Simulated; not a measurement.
Input:

Li$_{2}$Se:
```cif
data_Li2Se
_chemical_formula_sum 'Li2 Se1'
_space_group_name_H-M_alt 'P 1'
_space_group_IT_number 1
_cell_length_a 4.23230
_cell_length_b 4.23230
_cell_length_c 4.23230
_cell_angle_alpha 60.000
_cell_angle_beta 60.000
_cell_angle_gamma 60.000
loop_
_space_group_symop_operation_xyz
  'x, y, z'
loop_
_atom_site_label
_atom_site_type_symbol
_atom_site_fract_x
_atom_site_fract_y
_atom_site_fract_z
_atom_site_occupancy
Li1 Li 0.25000 0.25000 0.25000 1
Li2 Li 0.75000 0.75000 0.75000 1
Se1 Se 0.00000 0.00000 0.00000 1
```

This is the r²SCAN-relaxed structure.

Task: All from r²SCAN (plane waves, PAW), unless another level is named. Estimate the smallest direct gap on the standard path.

Result: 4.10 eV.

Task: Next, the hole effective mass, band 1 of 3 at the edge?

Result: 0.85 along [100], 6.3 along [110], 2.0 along [111] (mₑ).

Task: And the hole effective mass, band 3 of 3 at the edge?

Result: 0.39 along [100], 0.28 along [110], 0.25 along [111] (mₑ).

Space group Fm-3m (anti-fluorite). Symmetry was held in the r²SCAN relaxation. Spin–orbit coupling is left out wherever it is not named.

Potentials: the later of the program's two PAW sets.
